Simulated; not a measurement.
The runs began from a structure in Materials Project; this end point is another cell, not compared with measured phases.

One stationary structure of P2W. Space group Cm (No. 8). Calculation: PBEsol (plane waves to 420 eV, PAW, scalar-relativistic).

```cif
data_P8W4
_chemical_formula_sum 'P8 W4'
_space_group_name_H-M_alt 'Cm'
_space_group_IT_number 8
_space_group_name_Hall 'C -2y'
_cell_length_a 8.93468
_cell_length_b 3.15539
_cell_length_c 7.60759
_cell_angle_alpha 90.000
_cell_angle_beta 116.724
_cell_angle_gamma 90.000
loop_
_atom_site_label
_atom_site_type_symbol
_atom_site_symmetry_multiplicity
_atom_site_Wyckoff_symbol
_atom_site_fract_x
_atom_site_fract_y
_atom_site_fract_z
_atom_site_occupancy
P1 P 2 a 0.11252 0.00000 0.02063 1
P2 P 2 a 0.36234 0.50000 0.98217 1
W1 W 2 a 0.38314 0.00000 0.50824 1
P3 P 2 a 0.16405 0.50000 0.50116 1
P4 P 2 a 0.30275 0.50000 0.23750 1
W2 W 2 a 0.17519 0.00000 0.75031 1
```
(The calculation used a cell of 6 atoms; values per cell refer to that cell.)

```yaml
volume_per_atom: 15.96 Å³
band_gap: zero (metallic)
Density of states at the Fermi level: about 0.42 states/eV/atom (0.05 eV Fermi–Dirac broadening, 16×16×7 k-mesh)
shortest_distances: P–P 2.12 Å; P–W 2.36 Å; W–W 2.89 Å
k-mesh: 16×16×7
```

Band energies at high-symmetry points (eV from the Fermi level; labels of this space group; no spin-orbit coupling), from −5 eV up to 2.4 eV:

```json
[
 {"point": "Γ", "energies": "-4.90 -4.38 -3.39 -3.33 -2.60 -2.09 -1.56 -1.54 -1.10 -0.10 -0.06 0.82 1.16"},
 {"point": "C", "energies": "-4.54 -3.90 -3.59 -3.23 -2.38 -1.82 -1.10 -0.62 0.30 1.27 1.88 2.23"},
 {"point": "C2", "energies": "-4.54 -3.90 -3.59 -3.23 -2.38 -1.82 -1.10 -0.62 0.30 1.27 1.88 2.23"},
 {"point": "Y2", "energies": "-3.79 -3.46 -2.85 -2.23 -2.09 -1.83 -1.35 -0.90 -0.39 0.36 0.65 1.47"},
 {"point": "M2", "energies": "-4.21 -3.75 -3.48 -3.10 -2.08 -2.05 -1.61 -1.11 -0.77 -0.53 0.12 0.95 1.38 2.10 2.40"},
 {"point": "D", "energies": "-4.83 -4.20 -3.67 -2.89 -2.43 -1.82 -1.27 -0.78 0.90 1.66 1.83 2.20"},
 {"point": "D2", "energies": "-4.83 -4.20 -3.67 -2.89 -2.43 -1.82 -1.27 -0.78 0.90 1.66 1.83 2.20"},
 {"point": "A", "energies": "-4.93 -4.57 -3.42 -2.96 -2.66 -2.50 -2.03 -1.67 -1.42 -0.61 0.35 1.47 2.21 2.28 2.32"}
]
```

No spin polarisation in the result.

The run could not lose the symmetry of its start.

It was reached from a disturbed copy of a C2/m (No. 12) cell, against which it lies +0.52 eV/atom.
